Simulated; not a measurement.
**AcTe (WC-type structure)**

Computed with an electronic-structure code (plane waves, PAW, 600 eV cutoff): r²SCAN, scalar-relativistic, no spin polarisation, Γ-centred 10×10×8 mesh, 0.05 eV Gaussian smearing. The datasets are the program's generated set soft_2.

```xyz
2
Lattice="4.4653 0.0000 0.0000 -2.2327 3.8671 0.0000 0.0000 0.0000 4.4302" Properties=species:S:1:pos:R:3 pbc="T T T"
Ac    0.0000    0.0000    0.0000
Te    2.2327    1.2890    2.2151
```

This is a trial structure made by placing the elements on a prototype's sites, so it needn't be the stable form.

Cell and atoms are those of this level's equilibrium.

The cell has space group P-6m2 (read at 0.01 Å). In it the stress is 0.03, 0.03, 0.05, 0.00, 0.00, 0.00 GPa and the largest force component 0.000 eV/Å. Each change below starts from this cell, without further relaxation. Stress is in GPa, positive in compression, in the order xx, yy, zz, yz, xz, xy; energies are counted from the cell above and are free energies with the smearing's entropy, which match forces and stress in a metal.

Q: One atom was moved along a Cartesian axis, and these forces appeared. Which atom, and about how far?
```
atom  Fx (eV/Å)     Fy      Fz
 Ac1      0.000  0.000  -0.100
 Te2      0.000  0.000   0.100
```

A: Atom 1 (Ac) is moved by 0.02 Å along z; the energy changes by 1.0 meV per cell. Moving the other atom the opposite way is the same thing.

Q: A single strain component, atoms carried along, gave the stress 0.88, 0.88, 1.91, 0.00, 0.00, 0.00. Which component, and about how large?

A: An engineering strain of -2 % in zz; the energy changes by 9.3 meV per cell.

Q: All atoms and the cell are disturbed at random:
```
CELL_PARAMETERS angstrom
4.48876 0.02495 0.04424
-2.22277 3.87743 -0.04122
0.04389 -0.02188 4.41815
ATOMIC_POSITIONS crystal
Ac 0.01995 0.00389 0.97040
Te 0.64671 0.32944 0.52960
```
Give the energy change, the stress and the forces.

A: 227.6 meV per cell; stress 1.53, 0.97, 1.40, -0.27, -1.88, 1.72 GPa.
```
atom  Fx (eV/Å)      Fy      Fz
 Ac1     -0.692  -0.185   1.381
 Te2      0.692   0.185  -1.381
```

For elements this heavy, spin–orbit coupling would shift levels and gaps; it isn't included here. The cell is a metal with an odd number of electrons, and spin polarisation wasn't tried.

Run times: 4 timed runs behind this (r2SCAN single point; inputs of 2 atoms) needed 28 to 83 s of wall time each, on 2 threads (processor not recorded). Launch command: `dft run input.yaml --threads 2 --pin off --max-ram 3072MiB --backend cpu --events-out ev --progress --plain --runs-dir out`. The program was a development build.
